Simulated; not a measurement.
**Question.** P (simple cubic, Pm-3m) is relaxed with DFT-PBE with PAW potentials. What lattice parameters of the conventional cell result?

**Answer.** a = 2.442 Å.

**Question.** Is it a metal or does it have a gap at this level?

**Answer.** No gap at this level.

This is a known high-pressure phase of the composition, computed here at zero pressure and temperature. Symmetry was held in the PBE relaxation; whether a distortion lowers the energy is not shown.

Potentials: the later of the program's two PAW sets.
